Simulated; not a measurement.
# Stress against strain in TiZn$_{3}$

```xyz
4
Lattice="3.9322 0.0000 0.0000 0.0000 3.9322 0.0000 0.0000 0.0000 3.9322" Properties=species:S:1:pos:R:3 pbc="T T T"
Ti    0.0000    0.0000    0.0000
Zn    0.0000    1.9661    1.9661
Zn    1.9661    0.0000    1.9661
Zn    1.9661    1.9661    0.0000
```

Atoms are numbered in the order listed.

Conventional cell: a = 3.932 Å, b = 3.932 Å, c = 3.932 Å, α = 90.00°, β = 90.00°, γ = 90.00°. Ti (atom 1) has 12 Zn at 2.78 Å as nearest neighbours. Zn (atom 2) is surrounded by 4 Ti at 2.78 Å and 8 Zn at 2.78 Å.

The geometry is COD entry 1527931, unchecked; take it as a test cell.

The calculation used DFT, LDA, all-electron LAPW, scalar-relativistic.

Settings: a Γ-centred 9×9×9 k mesh, Fermi–Dirac smearing of 0.05 eV, basis error target 1 meV/atom, no spin polarisation.

The strain is applied along the Cartesian axes of the cell as listed (the other components stay zero). Fractional coordinates are held (clamped ions).

σ is the change of stress from the unstrained cell, whose pressure is -9.90 GPa (positive in compression); in σ tension is positive, so slopes are stress–strain coefficients at that pressure. In a metal the k mesh adds noise.

Only quantities that a quadratic follows smoothly over the whole series are listed; rougher ones are left out.

```
    εzz  σzz (GPa)  σxx (GPa)
-0.0200      -1.91      -1.54
 0.0000       0.00       0.00
 0.0100       0.88       0.69
 0.0200       1.72       1.33
```

Q: Fit the series and read off the stiffness at zero strain.

A: Least-squares fits y = p0 + p1 x + p2 x² to the rows give σzz (GPa): p1 = 90.7, p2 = -230; σxx (GPa): p1 = 71.7, p2 = -260. So C11 = 91 GPa and C12 = 72 GPa, which gives B = (C11 + 2 C12)/3 = 78 GPa.

Q: One run, at εzz = -0.0100, is withheld. Predict its row.

A: The fits give -0.93, -0.74; the run gave -0.91, -0.75.

Time and hardware: 5 timed runs behind this (inputs of 4 atoms) took 35 to 62 s of wall time each (median 39 s), on one thread of Arm Neoverse V1 or Intel Xeon 6975P-C (Granite Rapids). Launch command: `dft run input.yaml --threads 1 --pin off --max-ram 4096MiB --backend cpu --events-out ev --progress --plain --runs-dir out`. The hosts were shared with other jobs. The program was a development build.
